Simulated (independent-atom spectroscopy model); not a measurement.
# X-ray reflectivity of Pt / V / Co / Si

Model calculation of the specular X-ray reflectivity by Parratt recursion with Névot-Croce roughness and Henke factors; no beam divergence or background; θ is the grazing angle of incidence, not 2θ. Photon energy 8047.8 eV; layers from the top.

```
layer  density (g/cm³)  thickness (nm)  roughness of its top (nm)
   Pt            19.51            10.9                       0.74
    V             5.67            34.7                       0.82
   Co             8.73            51.7                       0.26
   Si             2.33       substrate                       0.84
```

```
θ (°)  log₁₀ R
 0.06    -0.01
 0.07    -0.01
 0.08    -0.01
 0.09    -0.02
  0.1    -0.02
 0.11    -0.02
 0.12    -0.02
 0.13    -0.02
 0.14    -0.02
 0.15    -0.03
 0.16    -0.03
 0.17    -0.03
 0.18    -0.03
 0.19    -0.03
  0.2    -0.04
 0.21    -0.04
 0.22    -0.04
 0.23    -0.04
 0.24    -0.04
 0.25    -0.05
 0.26    -0.05
 0.27    -0.05
 0.28    -0.05
 0.29    -0.06
  0.3    -0.06
 0.31    -0.06
 0.32    -0.06
 0.33    -0.07
 0.34    -0.07
 0.35    -0.08
 0.36    -0.08
 0.37    -0.08
 0.38    -0.09
 0.39    -0.09
  0.4    -0.10
 0.41    -0.10
 0.42    -0.11
 0.43    -0.12
 0.44    -0.12
 0.45    -0.13
 0.46    -0.14
 0.47    -0.15
 0.48    -0.16
 0.49    -0.17
  0.5    -0.19
 0.51    -0.21
 0.52    -0.23
 0.53    -0.25
 0.54    -0.28
 0.55    -0.31
```

The reflectivity stays below one half from 0.55° on. Away from its ends the grid shows no minima deeper than 0.02 in log₁₀ R, and log₁₀ R is -0.3 at 0.55°.
